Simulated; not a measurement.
BeSO₄ in space group I-4 (No. 82; S on 2a, Be on 2c, O on 8g) under volume change, plane-wave PAW PBE, shape and atoms relaxed at each volume.

```csv
V (Å³/atom),E − E(relaxed) (meV/atom),P (GPa),gap on the k-mesh (eV)
11.221,[?],[?],[?]
11.591,4.7,2.14,7.04
11.961,1.2,1.01,6.97
12.331,0.0,0.01,6.90
12.701,1.0,-0.87,6.81
13.071,3.9,-1.66,6.72
13.441,[?],[?],[?]
```

Question: Some entries are withheld; supply them.

Answer: 
- 11.221, E − E(relaxed) (meV/atom): 11.1
- 11.221, P (GPa): 3.42
- 11.221, gap on the k-mesh (eV): 7.11
- 13.441, E − E(relaxed) (meV/atom): 8.6
- 13.441, P (GPa): -2.39
- 13.441, gap on the k-mesh (eV): 6.62

Question: What does a third-order Birch–Murnaghan fit give for V₀, B₀ and B′?

Answer: V₀ = 12.34 Å³/atom, B₀ = 31.5 GPa, B′ = 2.9.

Question: How does the gap respond to pressure near equilibrium?

Answer: dE_g/d ln V ≈ -2.7 eV, so dE_g/dP = −(dE_g/d ln V)/B₀ ≈ 86 meV/GPa (for the gap sampled on this mesh).

The workflow started from an entry of the Crystallography Open Database (COD). Its standing as an ambient phase is unchecked. The PBE relaxation kept the symmetry of its start; its stability against distortions is not shown here.

Potentials: the later of the program's two PAW sets.
